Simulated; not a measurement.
GdYF: competing structures

The calculation used DFT PBE, scalar-relativistic, plane waves, PAW. Settings: cutoff 420 eV, Γ-centred meshes spaced at most about 0.3 Å⁻¹, and about 0.25 Å⁻¹ or finer for metals (2π included), Gaussian smearing. Spin is collinear.

The zero of energy is the elements' standard structures at the same level (F₂ as a molecule); no fitted shifts are applied.

Temperature and zero-point effects are left out. Only the structures computed here compete, so a lower one can exist. For metals, differences of a few meV/atom aren't resolved. The 4f shell of Gd is treated without a Hubbard U, which places its levels poorly. Another magnetic order may lie lower.

Invented guesses were relaxed alike, and ends that match in structure, energy and magnetic state were merged. ΔE counts from the first row. Coordination counts F atoms around Gd and Y (those within 1.25 times the shortest such distance or 1.15 times the sum of covalent radii; a plus sign parts nearer from farther groups; the shortest distance is added where it is long for a bond). The ends were matched against large subsets of the Crystallography Open Database and the Materials Project, so a missing match doesn't prove that a structure is unreported.

| # | reached from | type and space group | atoms | Å³/atom | coordination | ΔE (meV/atom) | gap on mesh (eV) | moments | in databases |
| --- | --- | --- | --- | --- | --- | --- | --- | --- | --- |
| 1 | SrGaGe type (P-6m2) | P-6m2 (No. 187) | 3 | 28.9 | Gd 3, Y 6 from 4.0 Å | 0 | 0.00 | opposed, unequal moments (Gd +6.6, Y -0.5 μB) | no match |
| 2 | CaNiN type (P4_2/mmc) | P4_2/mmc (No. 131) | 6 | 26.0 | Gd 2, Y 4 from 3.0 Å | 0 | 0.00 | parallel, 6.8 μB | no match |
| 3 | random cell | P4/mmm (No. 123) | 3 | 26.9 | Gd 4, Y 8 from 4.2 Å | 213 | 0.00 | parallel, 6.8 μB | no match |
| 4 | PrMnSi type (P4/nmm) | P4/nmm (No. 129) | 6 | 28.2 | Gd 4+4 from 4.8 Å, Y 1 | 223 | 0.00 | parallel, 7.2 μB | no match |

The first two are tied within the noise. The first: Space group P-6m2 (No. 187), hexagonal, a = 3.916 Å, c = 6.526 Å. Gd has 3 F at 2.26 Å, 6 Gd at 3.92 Å and 6 Y at 3.97 Å; Y has 6 Y at 3.92 Å, 6 F at 3.97 Å and 6 Gd at 3.97 Å; around F lie 3 Gd at 2.26 Å, 6 F at 3.92 Å and 6 Y at 3.97 Å. Its energy over the elements is −1.35 eV/atom. Whether it is stable depends on the other phases of the system, which aren't compared here. An observed structure of this formula, if there is one, may be missing.

Space group P-6m2 (No. 187). a = 3.916 Å, b = 3.916 Å, c = 6.526 Å, α = 90.00°, β = 90.00°, γ = 120.00°
```tsv
atom	site	symmetry	x	y	z
Gd	1b	-6m2	0.0000	0.0000	0.5000
Y	1e	-6m2	0.6667	0.3333	0.0000
F	1d	-6m2	0.3333	0.6667	0.5000
```

The second: Space group P4_2/mmc (No. 131), tetragonal, a = 4.491 Å, c = 7.733 Å. Y has 4 F at 2.96 Å, 8 Gd at 3.72 Å and 2 Y at 3.87 Å; Gd is surrounded by 2 F at 2.25 Å, 8 Y at 3.72 Å and 2 Gd at 3.87 Å; F has 2 Gd at 2.25 Å and 4 Y at 2.96 Å. Counting F atoms around Gd and Y, the first has Gd 3, Y 6 from 4.0 Å and the second has Gd 2, Y 4 from 3.0 Å. Cells relaxed within their symmetry can be saddle points.

```cif
data_structure
_symmetry_space_group_name_H-M 'P4_2/mmc'
_symmetry_Int_Tables_number 131
_cell_length_a 4.4909
_cell_length_b 4.4909
_cell_length_c 7.7335
_cell_angle_alpha 90.000
_cell_angle_beta 90.000
_cell_angle_gamma 90.000
_cell_volume 155.97
loop_
_atom_site_label
_atom_site_type_symbol
_atom_site_symmetry_multiplicity
_atom_site_Wyckoff_symbol
_atom_site_fract_x
_atom_site_fract_y
_atom_site_fract_z
_atom_site_occupancy
Y1 Y 2 e 0.00000 0.00000 0.75000 1
Gd1 Gd 2 b 0.50000 0.50000 0.00000 1
F1 F 2 c 0.50000 0.00000 0.50000 1
```
